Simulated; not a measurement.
## ScPdN$_{2}$, first-principles data

ScPdN$_{2}$:
```yaml
crystal:
  lattice:
    - [1.61452, 0.93214, 5.89884]
    - [-1.61452, 0.93214, 5.89884]
    - [0.00000, -1.86429, 5.89884]
  atoms:
    - { symbol: Sc, position: [0.50000, 0.50000, 0.50000] }
    - { symbol: Pd, position: [0.00000, 0.00000, 0.00000] }
    - { symbol: N, position: [0.89388, 0.89388, 0.89388] }
    - { symbol: N, position: [0.10612, 0.10612, 0.10612] }
```

Space group R-3m (No. 166); conventional cell a = b = 3.2290 Å, c = 17.6965 Å, α = β = 90.00°, γ = 120.00°.

Method: PBEsol (plane waves, PAW). The cell and atoms are relaxed at this level. Other levels are named where they apply.

### Cell and energy

```json
{
 "volume_per_atom": "13.32 Å³",
 "density": "5.59 g/cm³",
 "Formation energy from the elements (no fitted shifts)": "-0.20 eV/atom"
}
```

### Electronic structure

```json
{
  "electronic_character": "metallic (no gap)",
  "Density of states at the Fermi level": "1.1 states/eV per atom (mean over ±0.08 eV)"
}
```

### Mechanics

```json
{
  "Bulk modulus (Birch–Murnaghan fit)": "123 GPa",
  "Pressure derivative B′": "3.8"
}
```

### Phonons

```json
{
  "highest_zone_centre_frequency": "731 cm^-1",
  "zone_centre_stability": "no imaginary mode at Γ"
}
```

The start of the workflow was typed in or built on a structure type; neither database checked (COD, Materials Project) lists it. Whether it is the stable phase at ambient conditions was not checked. Symmetry was held in the PBEsol relaxation. The run is not spin-polarised. With an odd number of electrons in the cell and no spin polarisation, the count alone makes it a metal. As this level gives no gap, phonon frequencies hold no LO–TO term and depend on the k-mesh and smearing (Fermi–Dirac, 0.1 eV here). The references are the lowest solids computed at this level, not always the standard phases (solids in place of the gases). Scalar-relativistic: spin–orbit coupling is off unless named, which matters more the heavier the elements.

Potentials: the later of the program's two PAW sets.
